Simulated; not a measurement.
# Two-dimensional Ge, first-principles data

Ge:
```
CELL_PARAMETERS angstrom
      5.64853     0.00000     0.00000
      0.00000     5.64853     0.00000
      0.00000     0.00000    27.00000
ATOMIC_POSITIONS crystal
  Ge 0.79620 0.50000 0.50514
  Ge 0.20380 0.50000 0.50514
  Ge 0.50000 0.79620 0.49486
  Ge 0.50000 0.20380 0.49486
```
Free-standing layer in the xy plane with vacuum along z and no interaction between images.

Method: r²SCAN+D4 in a plane-wave PAW code. Lattice and atoms are relaxed at this level; other levels are named.

Structure:

```yaml
In-plane lattice: a = 5.649 Å
distance_between_the_outermost_nuclei: 0.28 Å
```

Electronic structure:

```yaml
electronic_character: metallic
work_function: 4.77 eV
```

Space group P-4m2. The layer was typed in or built on a layer type; whether it exists free-standing was not checked. The r²SCAN+D4 relaxation kept the symmetry of its start; its stability against distortions is not shown here.

Potentials: the later of the program's two PAW sets.
